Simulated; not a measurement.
Starting cell, CdI$_{2}$ (CdI2 type):

```
CELL_PARAMETERS angstrom
      4.24651     0.00000     0.00000
     -2.12326     3.67759     0.00000
      0.00000     0.00000     6.89622
ATOMIC_POSITIONS crystal
  Cd 0.00000 0.00000 0.00000
  I  0.33333 0.66667 0.24938
  I  0.66667 0.33333 0.75062
```

In this cell atom 2 (I, nearest neighbour Cd at 2.995 Å; its periodic images, 4.2 Å or more away, move with it) is moved by u·(1.000, 0.000, 0.000) + v·(0.000, 1.000, 0.000); the rest is frozen.

Computed with r2SCAN+rVV10 (plane waves to 500 eV, PAW, scalar-relativistic). k mesh 7×7×4 (Γ-centred), Fermi-Dirac smearing 0.05 eV. The energy includes the smearing's −TS. Points where atoms come too close for the PAW data are left out (x in tables, blank in figures). CdI2 was relaxed with its symmetry unable to fall. Spin-orbit coupling is left out, though I is heavy.

Changes of ΔE (meV/cell) from the point u = 0.000 Å, v = 0.000 Å when one coordinate moves alone (two changes are said to add if the coupling is within 5 % of the smaller one, nearly so within 20 %):

```csv
point,change
"u = 0.000 Å, v = -0.990 Å",1594.3
"u = 0.000 Å, v = -0.660 Å",507.4
"u = 0.000 Å, v = -0.330 Å",92.3
"u = -0.990 Å, v = 0.000 Å",880.3
"u = -0.660 Å, v = 0.000 Å",341.0
"u = -0.330 Å, v = 0.000 Å",74.8
"u = 0.330 Å, v = 0.000 Å",74.8
"u = 0.660 Å, v = 0.000 Å",341.0
"u = 0.990 Å, v = 0.000 Å",880.3
"u = 0.000 Å, v = 0.330 Å",57.5
"u = 0.000 Å, v = 0.660 Å",193.5
"u = 0.000 Å, v = 0.990 Å",366.3
```

### Question
What is the change at u = 0.330 Å, v = -0.660 Å, where both move, and how far is it from the sum?

### Answer
The sum of the single changes is 74.8 + (507.4) = 582.2; the calculation gives 482.3, so the coupling contributes -99.9 (over 20 % of the smaller single change, not additive).

### Question
What is the change at u = -0.990 Å, v = -0.660 Å, where both move, and how far is it from the sum?

### Answer
The sum of the single changes is 880.3 + (507.4) = 1387.7; the calculation gives 485.2, so the coupling contributes -902.5 (over 20 % of the smaller single change, not additive).

### Question
Do the two effects add at u = 0.660 Å, v = -0.990 Å? Give the computed change.

### Answer
The sum of the single changes is 341.0 + (1594.3) = 1935.3; the calculation gives 1141.6, so the coupling contributes -793.7 (over 20 % of the smaller single change, not additive).

(For displaced atoms, the force is minus the slope of the energy, and its curvature is a force constant, which sets phonon frequencies.)
